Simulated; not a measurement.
Sc$_{2}$C:
```xyz
3
Lattice="3.3347 0.0000 0.0000 -1.6674 2.8879 0.0000 0.0000 0.0000 31.0000" Properties=species:S:1:pos:R:3 pbc="T T F"
Sc     1.6674     0.9626    14.2946
C      0.0000     0.0000    15.5000
Sc     0.0000     1.9253    16.7054
```
The run is spin-polarised; directions of the spins, atom by atom: ↑ 0 ↑.
Free-standing layer in the xy plane with vacuum along z and no interaction between images.

Relaxed with r²SCAN+D4. Special points in fractions of this cell's reciprocal vectors: Γ (0.000, 0.000, 0.000); M (0.500, 0.000, 0.000); K (0.333, 0.333, 0.000).

Q: List the band energies nearest the Fermi level at these points for r²SCAN+D4 in a plane-wave PAW code.

A: In eV from the Fermi level; about four levels below and three above (degenerate sets whole), none deeper than 8.9 eV; points with the same levels are listed once.

| k | below | above |
|---|---|---|
| Γ ↑ | -1.90 -1.89 -1.89 -0.80 | 1.43 1.63 1.63 |
| M ↑ | -2.33 -1.86 -0.78 -0.02 | 0.02 2.36 2.74 |
| K ↑ | -3.15 -3.15 -2.23 -0.06 -0.06 | 0.40 1.61 2.80 2.80 |
| Γ ↓ | -4.05 -1.74 -1.74 | 0.19 0.76 1.98 |
| M ↓ | -3.79 -2.18 -1.78 | 0.03 1.57 1.68 |
| K ↓ | -2.95 -2.95 -2.07 | 1.25 1.40 1.40 |

Space group P-3m1 (1T M2X-type). The layer was typed in or built on a layer type; whether it exists free-standing was not checked. The r²SCAN+D4 relaxation kept the symmetry of its start; its stability against distortions is not shown here. Spin order of the final state: ferromagnetic. Two antiferromagnetic starts lost their moments and ended higher in energy; the ferromagnetic state is still not a proven ground state. Other orbital occupations within this spin state were not tried.

Potentials: the later of the program's two PAW sets.
